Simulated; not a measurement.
**SnS2 (CdI2 type), energy against volume**

SnS$_{2}$ (CdI2 type)

Space group P-3m1 (No. 164); a = 3.6613 Å, b = 3.6613 Å, c = 5.9646 Å, α = 90.00°, β = 90.00°, γ = 120.00°

```json
[
 {"atom": "Sn", "site": "1a", "symmetry": "-3m.", "x": "0.0000", "y": "0.0000", "z": "0.0000"},
 {"atom": "S", "site": "2d", "symmetry": "3m.", "x": "0.3333", "y": "0.6667", "z": "0.2455"}
]
```

The volume is varied about the relaxed value V₀ at fixed cell shape. The atoms relax within the cell's symmetry.

These are r2SCAN+rVV10 (plane waves to 500 eV, PAW, scalar-relativistic) values and carry that method's errors. k mesh 10×10×6 (Γ-centred), Fermi-Dirac smearing 0.05 eV. E stands for the smeared free energy. Compression counts positive. With the shape held, the modulus is that of even scaling; a crystal free to change shape is softer. SnS2 was relaxed with its symmetry unable to fall. The PAW data are the program's earlier set. The zero of ΔE is the relaxed starting cell.

| V (Å³/cell) | ΔE (kJ/mol of atoms) | P (GPa) |
|---|---|---|
| 65.09 | 1.30 | 3.30 |
| 66.13 | 0.71 | 2.37 |
| 67.17 | 0.31 | 1.55 |
| 68.21 | 0.07 | 0.73 |
| 69.24 | 0.00 | 0.00 |
| 70.28 | 0.07 | -0.65 |
| 71.32 | 0.27 | -1.27 |
| 72.36 | 0.60 | -1.83 |
| 73.40 | 1.04 | -2.35 |

Derived quantities:

The pressure at the smallest volume is 3.30 GPa and the energy cost of the largest compression comes out as 13.5 meV/atom. The energy cost of the largest expansion is 10.7 meV/atom and the bulk modulus at fixed cell shape B₀ (third-order Birch-Murnaghan fit) is 46.2 GPa. The pressure derivative B₀′ (fit) is 4.7. The equilibrium volume of the fit is 23.08 Å³/atom and the pressure for 5 % compression (fit) is 2.7 GPa.

The 9 points together took around 6 core-minutes (rough).

(A scan under strain: stresses follow from slopes of the energy per volume, elastic moduli from its curvatures.)
